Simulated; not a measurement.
## Contact silicides: how much Si do they eat?

A short materials screen. A metal film that reacts with Si consumes substrate; on a shallow junction the depth consumed per thickness of contact matters as much as the driving force.

NiSi serves as the reference. 10 nm of metal is deposited and fully reacted. All products have no gap at this level.

**Data**

Levels of theory: volume per atom: r²SCAN, relaxed cell; metal volume, Si volume: r²SCAN, the element in its room-temperature structure; ΔH_f: r²SCAN, 0 K, against the elements in the same set-up, no fitted corrections.

Model: Si consumed = metal thickness × y × V(Si)/V(metal); product = metal thickness × (1 + y) × V/V(metal); ratio = consumed/product; volume change = product/(metal + consumed) − 1.

| crystal | Si atoms per metal atom | V (Å³/atom) | V of the metal (Å³/atom) | V of Si (Å³/atom) | ΔH_f (eV/atom) | Si consumed (nm) | product thickness (nm) | consumed per nm of product | volume change (%) |
|---|---|---|---|---|---|---|---|---|---|
| Ti5Si3 (P6₃/mcm, hP16) | 0.600 | 15.33 | 17.31 | 20.17 | −0.803 | 6.99 | 14.17 | 0.49 | −17 |
| Nb3Si2 (P4/mbm, tP10) | 0.667 | 15.88 | 18.00 | 20.17 | −0.705 | 7.47 | 14.71 | 0.51 | −16 |
| Ni2Si (Pnma) | 0.500 | 10.66 | 10.52 | 20.17 | −0.530 | 9.59 | 15.20 | 0.63 | −22 |
| NiSi (Pnma), reference | 1.000 | 11.90 | 10.52 | 20.17 | −0.477 | 19.17 | 22.62 | 0.85 | −22 |

Runs started from generated or typed cells of the structure named: Ni2Si; NiSi. Whether these are the forms stable at ambient conditions was not checked: Ti5Si3 (P6₃/mcm, hP16). No claim is made that these are known or stable phases: Nb3Si2 (P4/mbm, tP10). All four silicides were run without spin polarisation. Spin–orbit coupling is left out unless named. No other phase of the formula is at hand at the same level beside Ti5Si3 (P6₃/mcm, hP16), Nb3Si2 (P4/mbm, tP10). ΔH_f counts from the lowest computed solid of each element: Nb (Im-3m), Ni (Fm-3m, ferromagnetic), Si (Fd-3m), Ti (P6/mmm, the omega phase, which r²SCAN puts below the room-temperature hcp form used for the metal volume).

**Worked example**

The steps for Ti5Si3 (P6₃/mcm, hP16):

- Si consumed: 10 × 0.600 × 20.17/17.31 = 6.99 nm
- product thickness: 10 × (1 + 0.600) × 15.33/17.31 = 14.17 nm
- Si consumed per nm of product: 6.99/14.17 = 0.49
- volume change: 100 × (14.17/(10 + 6.99) − 1) = −17 %

**Result**

Ranking by Si consumed per nm of product, lowest first: Ti5Si3 (P6₃/mcm, hP16) (0.49 ± 0.016) ≈ Nb3Si2 (P4/mbm, tP10) (0.51 ± 0.016), Ni2Si (0.63 ± 0.020), NiSi (0.85 ± 0.027). The ± follows from allowances picked for this note (volume per atom 1 %, 3 % for the model), carried to first order and added in quadrature; ≈ joins neighbours closer than their two ± added in quadrature. 3 of the 3 others clearly beat the reference on this figure.

The trade-off between low Si consumed per nm of product and low ΔH_f leaves these rows undominated: Ti5Si3 (P6₃/mcm, hP16) (0.49, −0.803). The reference is off the front.

**Caveats**

Which phase forms first is kinetic; barrier heights, resistivities and agglomeration are not treated. Phases over 50 meV/atom above the lowest one at hand were not drawn (by r²SCAN where it compared them, else by the largest value; a layered or molecular lowest phase counts only with a dispersion term); other phases could lie lower still. Rows were sampled with a lean to familiar crystals, related or not, whatever their agreement with measurement; tables with many equal figures were not kept. Limits of the draw: ΔH_f under −0.03 eV/atom; for ΔH_f, runs without a dispersion term, and no Mn. As a rule kept out of such tables: 4f compounds, open-shell compounds run without a Hubbard term, cells found unstable in the tests at hand, cells close to a higher symmetry, and runs set to a pressure or over 12 % in volume from the crystal's fullest run.
